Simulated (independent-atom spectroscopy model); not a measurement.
# X-ray reflectivity of In₂O₃ / CaF₂ / TiN / GaN / SiC

Simulated: specular X-ray reflectivity by Parratt recursion with Névot-Croce roughness and Henke factors; no beam divergence or background; θ is the grazing angle of incidence, not 2θ. Photon energy 10000 eV; layers from the top.

```
layer  density (g/cm³)  thickness (nm)  roughness of its top (nm)
In₂O₃             6.76            23.3                       0.15
 CaF₂             3.06            43.3                       0.76
  TiN             4.94            6.42                       0.24
  GaN             5.37            8.59                       0.72
  SiC             3.21       substrate                       0.79
```

```
θ (°)  log₁₀ R
 0.06    -0.01
 0.07    -0.01
 0.08    -0.01
 0.09    -0.02
  0.1    -0.02
 0.11    -0.02
 0.12    -0.02
 0.13    -0.03
 0.14    -0.03
 0.15    -0.03
 0.16    -0.03
 0.17    -0.04
 0.18    -0.04
 0.19    -0.04
  0.2    -0.05
 0.21    -0.05
 0.22    -0.06
 0.23    -0.07
 0.24    -0.08
 0.25    -0.09
 0.26    -0.11
 0.27    -0.16
 0.28    -0.18
 0.29    -0.27
  0.3    -0.50
 0.31    -0.80
 0.32    -1.07
 0.33    -1.28
 0.34    -1.12
 0.35    -0.97
 0.36    -0.91
 0.37    -1.02
 0.38    -1.33
 0.39    -1.46
  0.4    -1.41
 0.41    -1.72
 0.42    -2.72
 0.43    -1.79
 0.44    -1.53
 0.45    -1.68
```

The reflectivity stays below one half from 0.3° on. Away from its ends the grid shows 3 minima deeper than 0.02 in log₁₀ R, and log₁₀ R is -1.7 at 0.45°.
